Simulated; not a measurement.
NbC (rock salt)

```
NbC
1.0
    0.00000     4.48187     4.48187
    2.24093     2.24093     4.48187
    2.24093     2.24093     0.00000
C Nb
2 2
Direct
  0.00000   0.00000   0.00000
  0.50000   0.00000   0.00000
  0.00000   0.50000   0.50000
  0.50000   0.50000   0.50000
```

A phonon eigenvector at X = (0.5, 0.5, 0.0) is frozen into this cell: atom i moves by Q times the vector below, so Q is the largest atomic displacement, in Å. The cell is held. (q is in reciprocal vectors of the primitive cell; the cell shown is doubled to hold the pattern.)

```csv
atom,x,y,z
C1,0.000,0.000,1.000
C2,0.000,0.000,-1.000
Nb3,0.000,0.000,-0.012
Nb4,0.000,0.000,0.012
```

The numbers are results of r2SCAN (plane waves to 500 eV, PAW, scalar-relativistic), not measurements. k mesh 18×18×18 (Γ-centred), Fermi-Dirac smearing 0.05 eV. E stands for the smeared free energy. With partly filled bands, energies and forces of such displacements shift with the k mesh and the smearing. NbC is run without spin polarisation. NbC was relaxed with its symmetry unable to fall. ΔE is measured from the undisplaced structure. The last digit holds for this mesh only.

```json
[
 {"Q (Å)": "-0.180", "ΔE (meV/cell)": "488.1"},
 {"Q (Å)": "-0.150", "ΔE (meV/cell)": "337.1"},
 {"Q (Å)": "-0.120", "ΔE (meV/cell)": "withheld"},
 {"Q (Å)": "-0.090", "ΔE (meV/cell)": "120.5"},
 {"Q (Å)": "-0.060", "ΔE (meV/cell)": "53.6"},
 {"Q (Å)": "-0.030", "ΔE (meV/cell)": "13.4"},
 {"Q (Å)": "0.000", "ΔE (meV/cell)": "0.0"},
 {"Q (Å)": "0.030", "ΔE (meV/cell)": "13.4"},
 {"Q (Å)": "0.060", "ΔE (meV/cell)": "53.6"},
 {"Q (Å)": "0.090", "ΔE (meV/cell)": "120.5"},
 {"Q (Å)": "0.120", "ΔE (meV/cell)": "withheld"},
 {"Q (Å)": "0.150", "ΔE (meV/cell)": "337.1"},
 {"Q (Å)": "0.180", "ΔE (meV/cell)": "488.1"}
]
```

Task: Fit an even polynomial form (powers 2, 4) to the given rows and predict ΔE at Q = 0.120.

Result: Least squares on the 11 given rows: ΔE = (14810)·Q² + (7751)·Q⁴, in meV/cell with Q in Å; root-mean-square residual 0.10 meV/cell. At 0.120 the fit gives 214.9 meV/cell; the calculation gives 214.7 meV/cell, so the interpolation is off by 0.2 (+0.1 %). The quadratic term alone would give 213.3 meV/cell.

(A displaced cell: forces are minus the slopes of the energy, force constants its curvatures, and phonons follow from these.)
